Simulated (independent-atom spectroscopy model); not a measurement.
Model calculation of the specular X-ray reflectivity by Parratt recursion with Névot-Croce roughness and Henke factors; no beam divergence or background; θ is the grazing angle of incidence, not 2θ. Photon energy 8047.8 eV (λ = 1.5406 Å).

Problem. A film of Cr lies on Si (density 2.33 g/cm³, roughness 0.28 nm). What thickness, density and surface roughness give this curve?

| θ (°) | log₁₀ R |
| --- | --- |
| 0.07 | -0.02 |
| 0.09 | -0.02 |
| 0.11 | -0.03 |
| 0.13 | -0.04 |
| 0.15 | -0.04 |
| 0.17 | -0.05 |
| 0.19 | -0.06 |
| 0.21 | -0.07 |
| 0.23 | -0.08 |
| 0.25 | -0.09 |
| 0.27 | -0.10 |
| 0.29 | -0.12 |
| 0.31 | -0.15 |
| 0.33 | -0.20 |
| 0.35 | -0.30 |
| 0.37 | -0.52 |
| 0.39 | -0.78 |
| 0.41 | -0.91 |
| 0.43 | -1.18 |
| 0.45 | -1.23 |
| 0.47 | -1.34 |
| 0.49 | -1.66 |
| 0.51 | -1.50 |
| 0.53 | -1.69 |
| 0.55 | -2.03 |
| 0.57 | -1.77 |
| 0.59 | -1.89 |
| 0.61 | -2.37 |
| 0.63 | -2.09 |
| 0.65 | -2.03 |
| 0.67 | -2.49 |
| 0.69 | -2.55 |
| 0.71 | -2.22 |
| 0.73 | -2.42 |
| 0.75 | -3.02 |
| 0.77 | -2.58 |
| 0.79 | -2.44 |
| 0.81 | -2.86 |
| 0.83 | -3.24 |
| 0.85 | -2.69 |
| 0.87 | -2.70 |
| 0.89 | -3.33 |
| 0.91 | -3.30 |
| 0.93 | -2.84 |
| 0.95 | -2.97 |
| 0.97 | -3.82 |
| 0.99 | -3.37 |
| 1.01 | -3.00 |
| 1.03 | -3.24 |
| 1.05 | -4.31 |
| 1.07 | -3.46 |
| 1.09 | -3.18 |
| 1.11 | -3.50 |
| 1.13 | -4.78 |
| 1.15 | -3.58 |
| 1.17 | -3.35 |
| 1.19 | -3.74 |
| 1.21 | -5.16 |
| 1.23 | -3.71 |
| 1.25 | -3.52 |

Solution. The curve was made with thickness 53.6 nm, density 6.69 g/cm³ and roughness 0.74 nm. In a fit the fringe spacing fixes the thickness, the fringe contrast, and the critical angle where the film's is the higher one, the density, and the decay at high angle the roughness. Three successive clear minima on this grid, from 1.05° to 1.21°, give λ/(2Δsin θ) ≈ 55 nm without a refraction correction.
